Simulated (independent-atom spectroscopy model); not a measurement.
CaH₄SO₆: electron backscattering and penetration

Material: CaH₄SO₆, density 2.25 g/cm³ (from a DFT-relaxed cell). Simulated by single-scattering Monte Carlo in a thick homogeneous target (6000 tracks per energy, so values carry statistical noise): Dirac partial-wave elastic cross sections of free atoms and continuous slowing down by the Joy-Luo formula, without straggling or secondary electrons. Tracks are followed down to 3 % of the beam energy or 100 eV, whichever is larger.

Beam tilt 60° from the normal.

| beam (keV) | backscatter coefficient | mean exit energy / beam energy | depth holding 99 % of tracks (nm) | median deposition depth (nm) | radius holding 90 % of exits (nm) |
| --- | --- | --- | --- | --- | --- |
| 3 | 0.34 | 0.66 | 130 | 33 | 99 |
| 20 | 0.35 | 0.70 | 3200 | 890 | 2500 |
| 50 | 0.34 | 0.69 | 16000 | 4600 | 13000 |

Run: 1.4 s of CPU time on 1 thread of Intel(R) Xeon(R) Processor @ 2.60GHz (shared host), peak memory 0.87 GiB.
